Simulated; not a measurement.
NbRu:
```cif
data_NbRu
_chemical_formula_sum 'Nb1 Ru1'
_space_group_name_H-M_alt 'P 1'
_space_group_IT_number 1
_cell_length_a 3.00459
_cell_length_b 3.00459
_cell_length_c 3.36469
_cell_angle_alpha 90.000
_cell_angle_beta 90.000
_cell_angle_gamma 90.000
loop_
_space_group_symop_operation_xyz
  'x, y, z'
loop_
_atom_site_label
_atom_site_type_symbol
_atom_site_fract_x
_atom_site_fract_y
_atom_site_fract_z
_atom_site_occupancy
Nb1 Nb 0.00000 0.00000 0.00000 1
Ru1 Ru 0.50000 0.50000 0.50000 1
```

Relaxed with LDA.

Problem. Decompose the optical modes at the zone centre into irreducible representations, and say which are infrared and Raman allowed.

Solution. Point group 4/mmm: Γ_opt = A2u + Eu. Infrared: A2u, Eu. Raman: none.

Problem. Assign frequencies (DFPT, DFT-LDA with PAW potentials).

Solution. A2u 138, Eu 160 cm⁻¹.

Space group P4/mmm (L1₀ or tetragonal B2). The workflow started from a Materials Project entry (that database holds measured and hypothetical structures alike); the Crystallography Open Database files this formula in space group No. 123, but the cells were not matched. Its standing as an ambient phase is unchecked. The LDA relaxation kept the symmetry of its start; of distortions, only those at the zone centre were tested. No spin polarisation was allowed. As this level gives no gap, phonon frequencies hold no LO–TO term and depend on the k-mesh and smearing (Fermi–Dirac, 0.1 eV here).

Potentials: the later of the program's two PAW sets.
